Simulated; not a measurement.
Here is the system:

C12Be4O13:
```cif
data_C24Be8O26
_chemical_formula_sum 'O26 Be8 C24'
_space_group_name_H-M_alt 'P 1'
_space_group_IT_number 1
_cell_length_a 14.80393
_cell_length_b 14.80393
_cell_length_c 14.80393
_cell_angle_alpha 60.000
_cell_angle_beta 60.000
_cell_angle_gamma 60.000
loop_
_space_group_symop_operation_xyz
  'x, y, z'
loop_
_atom_site_label
_atom_site_type_symbol
_atom_site_fract_x
_atom_site_fract_y
_atom_site_fract_z
_atom_site_occupancy
O1 O 0.25000 0.25000 0.25000 1
O2 O 0.75000 0.75000 0.75000 1
Be1 Be 0.29730 0.29730 0.29730 1
Be2 Be 0.29730 0.29730 0.10809 1
Be3 Be 0.29730 0.10809 0.29730 1
Be4 Be 0.10809 0.29730 0.29730 1
Be5 Be 0.70270 0.70270 0.89191 1
Be6 Be 0.70270 0.70270 0.70270 1
Be7 Be 0.70270 0.89191 0.70270 1
Be8 Be 0.89191 0.70270 0.70270 1
O3 O 0.04986 0.20174 0.37420 1
O4 O 0.20174 0.04986 0.37420 1
O5 O 0.37420 0.37420 0.04986 1
O6 O 0.37420 0.37420 0.20174 1
O7 O 0.37420 0.04986 0.20174 1
O8 O 0.37420 0.20174 0.04986 1
O9 O 0.04986 0.37420 0.37420 1
O10 O 0.20174 0.37420 0.37420 1
O11 O 0.20174 0.37420 0.04986 1
O12 O 0.04986 0.37420 0.20174 1
O13 O 0.37420 0.04986 0.37420 1
O14 O 0.37420 0.20174 0.37420 1
O15 O 0.95014 0.79826 0.62580 1
O16 O 0.79826 0.95014 0.62580 1
O17 O 0.62580 0.62580 0.79826 1
O18 O 0.62580 0.62580 0.95014 1
O19 O 0.62580 0.95014 0.62580 1
O20 O 0.62580 0.79826 0.62580 1
O21 O 0.95014 0.62580 0.79826 1
O22 O 0.79826 0.62580 0.95014 1
O23 O 0.79826 0.62580 0.62580 1
O24 O 0.95014 0.62580 0.62580 1
O25 O 0.62580 0.95014 0.79826 1
O26 O 0.62580 0.79826 0.95014 1
C1 C 0.09807 0.09807 0.40193 1
C2 C 0.40193 0.40193 0.09807 1
C3 C 0.40193 0.09807 0.09807 1
C4 C 0.09807 0.40193 0.40193 1
C5 C 0.09807 0.40193 0.09807 1
C6 C 0.40193 0.09807 0.40193 1
C7 C 0.90193 0.90193 0.59807 1
C8 C 0.59807 0.59807 0.90193 1
C9 C 0.59807 0.90193 0.59807 1
C10 C 0.90193 0.59807 0.90193 1
C11 C 0.90193 0.59807 0.59807 1
C12 C 0.59807 0.90193 0.90193 1
C13 C 0.02893 0.02893 0.47107 1
C14 C 0.47107 0.47107 0.02893 1
C15 C 0.47107 0.02893 0.02893 1
C16 C 0.02893 0.47107 0.47107 1
C17 C 0.02893 0.47107 0.02893 1
C18 C 0.47107 0.02893 0.47107 1
C19 C 0.97107 0.97107 0.52893 1
C20 C 0.52893 0.52893 0.97107 1
C21 C 0.52893 0.97107 0.52893 1
C22 C 0.97107 0.52893 0.97107 1
C23 C 0.97107 0.52893 0.52893 1
C24 C 0.52893 0.97107 0.97107 1
```

This is the PBE+D3(BJ)-relaxed structure.

Problem. All from PBE+D3(BJ) in a plane-wave PAW code, unless another level is named. Estimate the band gap.

Solution. 3.30 eV (smallest direct gap 3.30 eV).

Problem. And the formation energy from the elements (no fitted shifts)?

Solution. -0.97 eV/atom.

Problem. Give the valence-band maximum.

Solution. at Γ.

Problem. Next, the weight of the conduction-edge state by species (Voronoi cells)?

Solution. C 64 %, O 34 %, Be 2 %.

Problem. Next, the weight of the valence-edge state by species (Voronoi cells)?

Solution. C 49 %, O 48 %, Be 3 %.

Problem. And the conduction-band minimum?

Solution. at X (3 equivalent valleys).

Space group Fm-3m. The cell is a constructed one: a structure type filled with these elements; neither database checked (COD, Materials Project) lists it. Its standing as an ambient phase is unchecked. Symmetry was held in the PBE+D3(BJ) relaxation; whether a distortion lowers the energy is not shown. The references are the lowest solids computed at this level, not always the standard phases (solids in place of the gases).

Potentials: the later of the program's two PAW sets.
